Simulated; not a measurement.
Ce: computed property card

Ce:
```
Ce
1.0
    2.79952     1.61954     0.00000
   -2.79952     1.61954     0.00000
   -1.86978     0.00000     2.64491
Ce
1
Direct
  0.00000   0.00000   0.50000
```

Space group I4/mmm (No. 139), nearly fcc (Cu type); conventional cell a = b = 3.239 Å, c = 4.572 Å, α = β = γ = 90.00°.

Method: PBEsol (plane waves, PAW). Geometry: relaxed at this level of theory. Other levels are named where they apply.

**Cell and energy**

```yaml
volume_per_atom: 23.98 Å³
density: 9.70 g/cm³
```

**Electronic structure**

```yaml
electronic_character: metallic (no gap)
Density of states at the Fermi level: 1.7 states/eV per atom (mean over ±0.08 eV)
```

The cell lies within 0.08 Å of space group Fm-3m (fcc (Cu type)), so the lower symmetry may be a remainder of the relaxation. Symmetry was held in the PBEsol relaxation. The run is not spin-polarised. The 4f shell is in the valence. No Hubbard U is applied. Point labels and valley counts follow the cell and symmetry of the run, lower than the named group. Axis ratios of metals converge slowly with the k-mesh, so a and c are less sure than the volume. Spin–orbit coupling is left out wherever it is not named.

Potentials: the later of the program's two PAW sets.
